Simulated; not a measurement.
The relaxed structure here is a generated cell of TiC: the first start was made by a random draw of sites in a space group, and the end was not matched to a known phase here, so it may be hypothetical. Known forms of TiC include space group No. 225.

A relaxed structure of TiC. Space group Cmc2₁ (No. 36). Computed with PBEsol (plane waves to 420 eV, PAW, scalar-relativistic).

```cif
data_C8Ti8
_chemical_formula_sum 'C8 Ti8'
_space_group_name_H-M_alt 'Cmc21'
_space_group_IT_number 36
_space_group_name_Hall 'C 2c -2'
_cell_length_a 3.17195
_cell_length_b 10.24829
_cell_length_c 5.07817
_cell_angle_alpha 90.000
_cell_angle_beta 90.000
_cell_angle_gamma 90.000
loop_
_atom_site_label
_atom_site_type_symbol
_atom_site_symmetry_multiplicity
_atom_site_Wyckoff_symbol
_atom_site_fract_x
_atom_site_fract_y
_atom_site_fract_z
_atom_site_occupancy
C1 C 4 a 0.00000 0.17773 0.46110 1
C2 C 4 a 0.00000 0.04306 0.33266 1
Ti1 Ti 4 a 0.00000 0.17781 0.01844 1
Ti2 Ti 4 a 0.00000 0.44680 0.09727 1
```
(The calculation used a cell of 8 atoms; values per cell refer to that cell.)

- Volume per atom = 10.32 Å³
- Density = 4.82 g/cm³
- Band gap = zero (metallic)
- Density of states at the Fermi level = about 0.18 states/eV/atom (0.05 eV Fermi–Dirac broadening, 15×15×9 k-mesh)
- Shortest distances = C–C 1.53 Å; C–Ti 2.08 Å; Ti–Ti 2.76 Å
- k-mesh = 15×15×9

Band energies at high-symmetry points (eV from the Fermi level; labels of this space group; no spin-orbit coupling), from −5 eV up to 1.6 eV:

```
point                                                                                   energies
-----  -----------------------------------------------------------------------------------------
Γ      -4.98 -4.92 -4.32 -3.56 -3.14 -1.28 -1.06 -0.97 -0.88 -0.16 0.51 0.58 0.67 0.78 1.38 1.59
Y                -5.00 -4.10 -3.71 -3.24 -2.43 -2.07 -1.88 -1.58 -1.25 -0.74 0.10 0.49 0.99 1.19
C0                         -4.76 -4.06 -4.06 -2.71 -2.69 -2.51 -1.87 -0.77 -0.15 -0.13 0.51 1.01
Σ0                         -4.76 -4.06 -4.06 -2.71 -2.69 -2.51 -1.87 -0.77 -0.15 -0.13 0.51 1.01
Z      -4.36 -4.36 -4.05 -4.05 -2.29 -2.29 -1.27 -1.27 -0.29 -0.29 0.84 0.84 1.01 1.01 1.06 1.06
A0                         -4.97 -4.97 -4.10 -4.10 -2.84 -2.84 -2.45 -2.45 -1.11 -1.11 0.85 0.85
E0                         -4.97 -4.97 -4.10 -4.10 -2.84 -2.84 -2.45 -2.45 -1.11 -1.11 0.85 0.85
T                -4.49 -4.49 -4.36 -4.36 -2.25 -2.25 -1.70 -1.70 -1.37 -1.37 0.70 0.70 1.59 1.59
```

No spin polarisation in the result.

The run could not lose the symmetry of its start: the end is stationary, and may be a saddle point rather than a minimum.
